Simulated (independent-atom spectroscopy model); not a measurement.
Microprobe k-ratios of Cs₃Sb

Material: Cs₃Sb, density 4.374 g/cm³ (from a DFT-relaxed cell). Simulated microprobe data: single-scattering Monte Carlo (8000 tracks, Dirac elastic cross sections, Joy-Luo stopping), k-ratios against notional pure-element standards, absorption on the way out, no fluorescence or Coster-Kronig feeding. H to Be give no line.

Input settings:

```yaml
task: "epma"
elements: ["Cs", "Sb"]
counts: [3, 1]
density: 4.374   # g/cm^3
beam_energy: 15.0   # keV
take_off_angle: 52.5   # deg
```

Beam 15 keV at normal incidence, take-off angle 52.5°.

| line | mass share (%) | k-ratio | k / mass fraction | escaping fraction | mean depth (nm) |
| --- | --- | --- | --- | --- | --- |
| Cs Lα | 76.6 | 0.745 | 0.97 | 0.92 | 350 |
| Sb Lα | 23.4 | 0.233 | 1.00 | 0.91 | 370 |

Run: 0.51 s of CPU time on 1 thread of Intel(R) Xeon(R) Processor @ 2.60GHz (shared host), peak memory 0.87 GiB. The time includes the standards where they had not yet been cached.
